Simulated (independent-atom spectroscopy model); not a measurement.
Model calculation of the angle-resolved photoelectron peak ratio of a uniform film on a substrate, with effective attenuation lengths from TPP-2M inelastic mean free paths (nominal band gaps) corrected for elastic scattering by the single-scattering albedo, Dirac-Hartree-Slater cross sections, magic-angle geometry in the dipole approximation. Angles are from the surface normal. Film ZnO (5.54 g/cm³) on Si (2.33 g/cm³), photon energy 1253.6 eV, peaks Zn 2p3/2 (film) and Si 2s (substrate).

Attenuation lengths: 0.548 nm for the film peak in the film, 1.79 nm for the substrate peak in the film and 2.33 nm in the substrate.

Question: The model is R = R∞·[1 − exp(−d/(L_f cos θ))]/exp(−d/(L_s cos θ)), with L_f and L_s the lengths of the film and substrate peaks in the film, and R∞ = 4.045 the ratio of the two bulk signals. How thick is the film?

```
emission angle (°)  film/substrate ratio
                 0                  8.75
                10                  8.89
                20                  9.34
                30                  10.2
                40                  11.7
                45                  13.0
                50                  14.7
                55                  17.3
```

Answer: d = 1.5 nm. At normal emission 1 − exp(−d/L_f) = 0.935 and exp(−d/L_s) = 0.432, which gives R ≈ 8.75.
